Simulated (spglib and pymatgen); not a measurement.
## SnO2: one structure

Given:

```xyz
36
Lattice="4.7267 0.0000 0.0000 0.0000 5.7633 0.0000 0.0000 0.0000 15.9262" Properties=species:S:1:pos:R:3 pbc="T T T"
Sn     4.7143     1.9971     6.6266
Sn     0.0124     3.7661     9.2996
Sn     2.3757     0.8845    14.5896
Sn     2.3510     4.8788     1.3365
Sn     2.3510     0.8845     9.2996
Sn     2.3757     4.8788     6.6266
Sn     0.0124     1.9971     1.3365
Sn     4.7143     3.7661    14.5896
Sn     0.0000     0.1622     3.9815
Sn     0.0000     5.6011    11.9446
Sn     2.3633     2.7195    11.9446
Sn     2.3633     3.0438     3.9815
O      1.0065     5.3581    13.7314
O      3.7202     0.4052     2.1948
O      1.3568     3.2869     5.7683
O      3.3698     2.4764    10.1579
O      3.3698     3.2869     2.1948
O      1.3568     2.4764    13.7314
O      3.7202     5.3581    10.1579
O      1.0065     0.4052     5.7683
O      1.2902     1.1412    11.0666
O      3.4365     4.6220     4.8596
O      1.0732     1.7404     3.1035
O      3.6535     4.0229    12.8226
O      3.6535     1.7404     4.8596
O      1.0732     4.0229    11.0666
O      3.4365     1.1412    12.8226
O      1.2902     4.6220     3.1035
O      3.3493     0.7196     7.4941
O      1.3774     5.0437     8.4321
O      3.7407     2.1620    15.4571
O      0.9859     3.6012     0.4690
O      0.9859     2.1620     8.4321
O      3.7407     3.6012     7.4941
O      1.3774     0.7196     0.4690
O      3.3493     5.0437    15.4571
```

Q: Find the space group, the conventional cell and the occupied Wyckoff positions.

A: Orthorhombic, point group mmm, Pearson symbol oP36; the primitive cell holds 36 atoms. Sites, in one of the equivalent choices of origin:

Space group Pbcn (No. 60); a = 4.7267 Å, b = 5.7633 Å, c = 15.9262 Å, α = β = γ = 90.00°

```csv
atom,site,symmetry,x,y,z
Sn,8d,1,0.0026,0.3465,0.0839
Sn,4c,.2.,0.0000,0.0281,0.2500
O,8d,1,0.2129,0.0703,0.3622
O,8d,1,0.2270,0.3020,0.1949
O,8d,1,0.2914,0.1249,0.0294
```

The structure is the DFT-relaxed one (GGA, GGA+U or r2SCAN) of Materials Project entry mp-555487. By spglib and pymatgen, symprec 0.01 Å.
